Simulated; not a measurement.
With PBE (plane waves, PAW), SiC in the rock salt structure (Fm-3m) relaxes to a = 4.055 Å. C has 6 nearest neighbours from 2.03 Å (octahedral). Its formation energy from the elements is 0.53 eV/atom, with no fitted shifts.

Electronic character: metallic (no gap).

An equation-of-state fit gives a bulk modulus of 244 GPa.

This is a known high-pressure phase of the composition, computed here at zero pressure and temperature. The PBE relaxation kept the symmetry of its start; whether a distortion lowers the energy is not shown. Its formation energy is positive at this level, so the cell may be metastable or incomplete. The references are the lowest solids computed at this level, not always the standard phases.

Potentials: the later of the program's two PAW sets.
